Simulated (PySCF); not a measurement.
A molecule has these computed properties:

| Quantity | Value |
|---|---|
| highest occupied level (B3LYP/def2-TZVPD, PySCF; gas phase, geometry B3LYP-D3(BJ)/def2-TZVP) | -7.00 eV |
| orbital gap (r2SCAN/def2-TZVPD, PySCF; gas phase, geometry B3LYP-D3(BJ)/def2-TZVP) | 2.74 eV |
| mean static polarisability (B3LYP/def2-TZVPD, PySCF; gas phase, geometry B3LYP-D3(BJ)/def2-TZVP) | 62.4 bohr³ |
| dipole moment (B3LYP/def2-TZVPD, PySCF; gas phase, geometry B3LYP-D3(BJ)/def2-TZVP) | 3.93 D |
| highest occupied level (r2SCAN/def2-TZVPD, PySCF; gas phase, geometry B3LYP-D3(BJ)/def2-TZVP) | -6.34 eV |
| mean static polarisability (r2SCAN/def2-TZVPD, PySCF; gas phase, geometry B3LYP-D3(BJ)/def2-TZVP) | 61.9 bohr³ |
| dipole moment (r2SCAN/def2-TZVPD, PySCF; gas phase, geometry B3LYP-D3(BJ)/def2-TZVP) | 3.84 D |
| orbital gap (B3LYP/def2-TZVPD, PySCF; gas phase, geometry B3LYP-D3(BJ)/def2-TZVP) | 3.64 eV |

To which candidate do these values belong?
A. Cl2Sr (SMILES [Cl][Sr][Cl])
B. HClPb (SMILES [Cl][PbH])
C. ClPb+ (SMILES [Cl][Pb+])
D. BrPb+ (SMILES [Br][Pb+])

B, HClPb (SMILES [Cl][PbH]). The others differ: Cl2Sr (SMILES [Cl][Sr][Cl]) has orbital gap 4.78 eV (r2SCAN/def2-TZVPD, PySCF; gas phase, geometry PBE0-D3(BJ)/def2-TZVP) and orbital gap 5.14 eV (B3LYP/def2-TZVPD, PySCF); ClPb+ (SMILES [Cl][Pb+]) has highest occupied level -13.72 eV (r2SCAN/def2-TZVPD, PySCF; gas phase, geometry PBE0-D3(BJ)/def2-TZVP) and highest occupied level -14.44 eV (B3LYP/def2-TZVPD, PySCF; gas phase, geometry PBE0-D3(BJ)/def2-TZVP); BrPb+ (SMILES [Br][Pb+]) has highest occupied level -13.02 eV (r2SCAN/def2-TZVPD, PySCF) and highest occupied level -13.65 eV (B3LYP/def2-TZVPD, PySCF).
